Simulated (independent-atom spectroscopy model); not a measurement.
## X-ray reflectivity of Pd / Al / Ir / GaAs

Simulated: specular X-ray reflectivity by Parratt recursion with Névot-Croce roughness and Henke factors; no beam divergence or background; θ is the grazing angle of incidence, not 2θ. Photon energy 6930.3 eV; layers from the top.

| layer | density (g/cm³) | thickness (nm) | roughness of its top (nm) |
| --- | --- | --- | --- |
| Pd | 10.94 | 2.1 | 0.46 |
| Al | 2.46 | 3.82 | 0.54 |
| Ir | 21.62 | 29.2 | 0.95 |
| GaAs | 5.32 | substrate | 0.77 |

(θ (°), log₁₀ R): (0.080, -0.02), (0.110, -0.02), (0.140, -0.03), (0.170, -0.04), (0.200, -0.05), (0.230, -0.05), (0.260, -0.06), (0.290, -0.07), (0.320, -0.09), (0.350, -0.10), (0.380, -0.12), (0.410, -0.14), (0.440, -0.17), (0.470, -0.21), (0.500, -0.26), (0.530, -0.33), (0.560, -0.40), (0.590, -0.44), (0.620, -0.46), (0.650, -0.46), (0.680, -0.52), (0.710, -0.63), (0.740, -0.73), (0.770, -0.87), (0.800, -0.89), (0.830, -0.97), (0.860, -1.15), (0.890, -1.16), (0.920, -1.18), (0.950, -1.38), (0.980, -1.56), (1.010, -1.52), (1.040, -1.57), (1.070, -1.84), (1.100, -2.09), (1.130, -2.01), (1.160, -2.05), (1.190, -2.39), (1.220, -2.82), (1.250, -2.62), (1.280, -2.57), (1.310, -2.94), (1.340, -3.48), (1.370, -2.97), (1.400, -2.81), (1.430, -3.04), (1.460, -3.38), (1.490, -3.04), (1.520, -2.83), (1.550, -2.91), (1.580, -3.18), (1.610, -3.20), (1.640, -2.98), (1.670, -2.94), (1.700, -3.11), (1.730, -3.36), (1.760, -3.31), (1.790, -3.18), (1.820, -3.23), (1.850, -3.47)

The reflectivity stays below one half from 0.53° on. Away from its ends the grid shows 7 minima deeper than 0.02 in log₁₀ R, and log₁₀ R is -3.5 at 1.85°.
